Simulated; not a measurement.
A run. Input:

Input:
```yaml
crystal:
  lattice:
    - [3.090042067, 0.0, 0.0]
    - [-1.5450210335, 2.6760549287, 0.0]
    - [0.0, 0.0, 17.8058818743]
  atoms:
    - { symbol: Ti, position: [0.6666666667, 0.3333333333, 0.8671963181] }
    - { symbol: Ti, position: [0.3333333333, 0.6666666667, 0.1328036819] }
    - { symbol: Ti, position: [0.3333333333, 0.6666666667, 0.3671963181] }
    - { symbol: Ti, position: [0.6666666667, 0.3333333333, 0.6328036819] }
    - { symbol: Ti, position: [0.0, 0.0, 0.0] }
    - { symbol: Ti, position: [0.0, 0.0, 0.5] }
    - { symbol: Ge, position: [0.0, 0.0, 0.75] }
    - { symbol: Ge, position: [0.0, 0.0, 0.25] }
    - { symbol: C, position: [0.6666666667, 0.3333333333, 0.4280140584] }
    - { symbol: C, position: [0.3333333333, 0.6666666667, 0.5719859416] }
    - { symbol: C, position: [0.3333333333, 0.6666666667, 0.9280140584] }
    - { symbol: C, position: [0.6666666667, 0.3333333333, 0.0719859416] }
kpoints:
  mp_grid: { grid: [15, 15, 3] }
hamiltonian:
  xc: r2scan
  pseudopotentials: { kind: paw }
scf:
  occupations: { method: gaussian, width: 0.05 }
relax:
  f_tol: 0.002
  max_steps: 60
  cell: { stress_tol: 0.015 }
output: { eigenvalues: true }
```

Output (shortened):

```
Pseudopotential: Ti, paw, valence charge 12
Pseudopotential: Ge, paw, valence charge 14
Pseudopotential: C, paw, valence charge 4
Functional definition: r2SCAN
Crystal: 12 atoms, lattice volume = 147.239 Å³
Basis set: ecut = 500 eV, 3761 PW (Γ), exchange–correlation on 96×96×540 points (64 copies of the dense FFT grid, shifted against one another)
Bands: 70, of which v1, the nominal top of the filled ones, is band 58 counted from 1 (57 counted from 0)
Symmetry: 24 space group operations
Space group: P63/mmc (ITA 194), of the structure as read, at distance tolerance 5.3e-5 Å
k-points: 54 of 675
SCF 1 converged in 9 iterations: F = -24650.226789 eV  dr2 = 4.52e-8
relax step   1: F+E_penalty+E_count = -24650.22678854 eV  Δ(F+E_penalty+E_count) = +0.000e0 eV  max|allowed force component| = 2.951e-2 eV/Å  Δτ_max = 0.0000 Å  P = -0.009 GPa  Ω = 147.239 Å³  (9 SCF iters, dr2 threshold 1.00e-7 eV, accepted)
Crystal: 12 atoms, lattice volume = 147.118 Å³
SCF 2 converged in 7 iterations: F = -24650.226957 eV  dr2 = 2.11e-8
relax step   2: F+E_penalty+E_count = -24650.22695732 eV  Δ(F+E_penalty+E_count) = -1.688e-4 eV  max|allowed force component| = 9.718e-3 eV/Å  Δτ_max = 0.0030 Å  P = +0.071 GPa  Ω = 147.118 Å³  energy of the carried Pulay correction = +6.274e-5 eV  (7 SCF …
Crystal: 12 atoms, lattice volume = 147.194 Å³
SCF 3 converged in 6 iterations: F = -24650.226952 eV  dr2 = 9.98e-9
relax step   3: F+E_penalty+E_count = -24650.22695240 eV  Δ(F+E_penalty+E_count) = +4.921e-6 eV  max|allowed force component| = 6.900e-4 eV/Å  Δτ_max = 0.0009 Å  P = -0.013 GPa  Ω = 147.194 Å³  energy of the carried Pulay correction = +2.340e-5 eV  (6 SCF …
Crystal: 12 atoms, lattice volume = 147.185 Å³
SCF 4 converged in 6 iterations: F = -24650.226958 eV  dr2 = 5.07e-10
relax step   4: F+E_penalty+E_count = -24650.22695849 eV  Δ(F+E_penalty+E_count) = -6.091e-6 eV  max|allowed force component| = 3.936e-4 eV/Å  Δτ_max = 0.0000 Å  P = -0.003 GPa  Ω = 147.185 Å³  energy of the carried Pulay correction = +2.781e-5 eV  (6 SCF …
Crystal: 12 atoms, lattice volume = 147.183 Å³
SCF 5 converged in 5 iterations: F = -24650.226960 eV  dr2 = 2.20e-10
relax step   5: F+E_penalty+E_count = -24650.22696024 eV  Δ(F+E_penalty+E_count) = -1.752e-6 eV  max|allowed force component| = 4.140e-5 eV/Å  Δτ_max = 0.0000 Å  P = +0.000 GPa  Ω = 147.183 Å³  energy of the carried Pulay correction = +2.896e-5 eV  (5 SCF …
Crystal: 12 atoms, lattice volume = 147.183 Å³
SCF 6 converged in 6 iterations: F = -24650.226925 eV  dr2 = 3.68e-12
relax step   6: F+E_penalty+E_count = -24650.22692461 eV  Δ(F+E_penalty+E_count) = +3.562e-5 eV  max|allowed force component| = 5.352e-5 eV/Å  Δτ_max = 0.0000 Å  P = +0.000 GPa  Ω = 147.183 Å³  stress off target by 4.67e-4 GPa  SCF on the basis re-selected at …
SCF converged after 6 iterations
Stability not checked: this state was not tested for a lower state beside it, because too few of the mixer's solves of this state at the end of the SCF gave a …
Free energy (F): -24650.226925 eV
Harris-Foulkes:  -24650.226925 eV  (|F-HF|=3.64e-12)
Internal energy: -24650.222104 eV  (E = F + TS)
E sigma→0 (E₀):  -24650.224514 eV
Entropy (-TS):   -0.004821 eV (-0.402 meV/atom)
Fermi energy:    14.509012 eV
--- Per-component energies (eV) ---
  E_band       = -1014.541398
  E_kinetic    = 2225.695065
  E_local      = -8805.861798  (includes V_loc(G=0)·N_el)
  E_nonlocal   = 976.648193
  E_hartree    = 3735.032578
  E_xc         = -897.212793
  E_vxc        = -1210.498413  (∫ρ·V_xc dr)
  E_paw        = -10804.765794  (= ΣΔE_a)
  E_vpaw       = -1746.932604  (= ΣTr[D̂ρ^β])
  E_aug_tail   = 0.000595  (compensation charges beyond the density's cutoff)
  E_vtau       = 76.342430  (kinetic-family band-sum trace: ∫τ·v_τ [+ j·A + Jᵃ·Aᵃ] dr)
  E_ewald      = -11075.966780
  E_core_change = -3.791369  (= ΣΔE_core)
  E_smearing   = -0.004821  (= −TS)
  E_closure    =  0.000000  (closes the sum)
  Σ components = -24650.226925   (vs F -24650.226925, Δ=0.00e0)
--- Forces (eV/Å), atoms counted from 1 ---
  atom   1  Ti     0.00000000     0.00000000    -0.00005352
  atom   2  Ti     0.00000000     0.00000000     0.00005352
  atom   3  Ti     0.00000000     0.00000000    -0.00005352
  atom   4  Ti     0.00000000     0.00000000     0.00005352
  atom   5  Ti     0.00000000     0.00000000     0.00000000
  atom   6  Ti     0.00000000     0.00000000     0.00000000
  atom   7  Ge     0.00000000     0.00000000     0.00000000
  atom   8  Ge     0.00000000     0.00000000     0.00000000
  atom   9  C      0.00000000     0.00000000     0.00003501
  atom  10  C      0.00000000     0.00000000    -0.00003501
  atom  11  C      0.00000000     0.00000000     0.00003501
  atom  12  C      0.00000000     0.00000000    -0.00003501
  max |Σ_I F_I| component: 1.39e-16 eV/Å
--- Stress (GPa, compression-positive) ---
       -0.000221       0.000000       0.000000
        0.000000      -0.000221       0.000000
        0.000000       0.000000       0.000467
  P = ⅓ Tr σ = 0.0000 GPa (0.000 kbar)
--- Band table (eV; the first three rows and the last of 54) ---
  k-point 0: bands = ["-44.8701", "-44.8699", "-44.8530", "-44.8527", "-44.7648", "-44.7647", "-20.3382", "-20.3329", "-20.1522", "-20.1428", "-19.9074", "-19.9074", "-19.9073", "-19.9073", "-19.9001", "-19.9001", "-19.8999", "-19.8999", "-19.8722", …
  k-point 1: bands = ["-44.8701", "-44.8699", "-44.8529", "-44.8528", "-44.7648", "-44.7647", "-20.3370", "-20.3343", "-20.1498", "-20.1451", "-19.9074", "-19.9074", "-19.9073", "-19.9073", "-19.9001", "-19.9001", "-19.9000", "-19.9000", "-19.8711", …
  k-point 2: bands = ["-44.8676", "-44.8674", "-44.8511", "-44.8508", "-44.7634", "-44.7634", "-20.3322", "-20.3271", "-20.1519", "-20.1429", "-19.9252", "-19.9245", "-19.9205", "-19.9198", "-19.9124", "-19.9122", "-19.9036", "-19.9034", "-19.8659", …
  k-point 53: bands = ["-44.8025", "-44.8025", "-44.8024", "-44.8024", "-44.7322", "-44.7322", "-20.2122", "-20.2115", "-20.2099", "-20.2099", "-20.2091", "-20.2091", "-20.1274", "-20.1265", "-20.1254", "-20.1254", "-20.1233", "-20.1233", "-19.9550", …
--- Relaxed structure (5 steps of the walk, 5 accepted, 1 SCFs on fresh bases) ---
  F+E_penalty+E_count = -24650.22692461 eV   max|allowed force component| = 5.352e-5 eV/Å   (the final SCF, on the basis selected at the relaxed cell)
  cell:  # Å, volume = 147.1830 Å³
    - [3.090321958511488, 0.0, 0.0]
    - [-1.545160979255744, 2.676297321943829, 0.0]
    - [0.0, -1.551243510837378e-19, 17.795885627526022]
  atoms:
    - { symbol: Ti, position: [0.6666666666666666, 0.3333333333333333, 0.8670746658408095] }
    - { symbol: Ti, position: [0.3333333333333333, 0.6666666666666666, 0.13292533415919047] }
    - { symbol: Ti, position: [0.3333333333333333, 0.6666666666666666, 0.36707466584080944] }
    - { symbol: Ti, position: [0.6666666666666666, 0.3333333333333333, 0.6329253341591904] }
    - { symbol: Ti, position: [0.0, 0.0, 0.0] }
    - { symbol: Ti, position: [0.0, 0.0, 0.49999999999999994] }
    - { symbol: Ge, position: [0.0, 0.0, 0.75] }
    - { symbol: Ge, position: [0.0, 0.0, 0.24999999999999997] }
    - { symbol: C, position: [0.6666666666666666, 0.3333333333333333, 0.4279936369923609] }
    - { symbol: C, position: [0.3333333333333333, 0.6666666666666666, 0.572006363007639] }
    - { symbol: C, position: [0.3333333333333333, 0.6666666666666666, 0.9279936369923608] }
    - { symbol: C, position: [0.6666666666666666, 0.3333333333333333, 0.07200636300763902] }
```

Cost: about 5 core-minutes (a rough figure) on shared cores.

Space group P6_3/mmc. The workflow started from a Materials Project entry (that database holds measured and hypothetical structures alike); the Crystallography Open Database copy checked does not list it. Its standing as an ambient phase is unchecked. Symmetry was held in the r²SCAN relaxation; its stability against distortions is not shown here. The run is not spin-polarised. Spin–orbit coupling is left out wherever it is not named.

Potentials: the later of the program's two PAW sets.

The program is a plane-wave DFT code.
